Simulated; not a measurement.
InFe2B: balancing the decomposition

Method: DFT PBE, scalar-relativistic, plane waves, PAW. Settings: cutoff 420 eV, Γ-centred meshes spaced at most about 0.3 Å⁻¹, and about 0.25 Å⁻¹ or finer for metals (2π included), Gaussian smearing. Spin is collinear.

Formation energies are uncorrected and refer to the elements' standard structures at the same level.

These are static total energies at zero pressure. The magnetic state reached may not be the lowest.

A trial structure of InFe2B (reached from: antiperovskite family, infinite layers; relaxed: space group P4/mmm (No. 123), a = 3.831 Å, c = 3.964 Å) has a formation energy of 0.336 eV/atom. At its composition the lowest mixture among the elements and 8 reference phases computed alike (known compounds that weren't computed, and may change it: Fe2B7) consists of these:

```tsv
phase	source	ΔE_f (eV/atom)
In (solid)	element	-0.002
Fe2B (I4/mcm)	COD	-0.313
```

The lowest database cell of In (-0.002) lies slightly below the reference, hence the non-zero entry.

Problem. Write the balanced decomposition and find its energy per atom, per formula unit and per mole of formula units.

Solution. Balancing In, Fe and B gives InFe2B → In + Fe2B. The left side holds 4 atoms, and the products take 1/4 (In) and 3/4 (Fe2B) of them. The mixture therefore lies at 1/4 × (-0.002) + 3/4 × (-0.313) = -0.235 eV/atom. The reaction energy is -0.235 − (0.336) = -0.571 eV/atom. Times 4 atoms that is -2.284 eV per InFe2B, and times 96.485 it is -220 kJ per mole of InFe2B. Decomposition is downhill, so the trial structure is unstable against this mixture.
